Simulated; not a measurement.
Given:

PbF2:
```yaml
crystal:
  lattice:
    - [0.00000, 3.00034, 3.00034]
    - [3.00034, 0.00000, 3.00034]
    - [3.00034, 3.00034, 0.00000]
  atoms:
    - { symbol: Pb, position: [0.00000, 0.00000, 0.00000] }
    - { symbol: F, position: [0.25000, 0.25000, 0.25000] }
    - { symbol: F, position: [0.75000, 0.75000, 0.75000] }
```

This is the PBE-relaxed structure.

**Question.** All from PBE (plane waves, PAW), unless another level is named. Predict the Born charges (a third of the trace).

**Answer.** Pb +3.17, F -1.58 e.

**Question.** Next, the electronic dielectric constant ε∞ (DFPT)?

**Answer.** 3.29.

Space group Fm-3m (fluorite). The cell was relaxed with PBE under the symmetry of its start; phonons on a q-mesh show no instability. Spin–orbit coupling is left out wherever it is not named.

Potentials: the later of the program's two PAW sets.
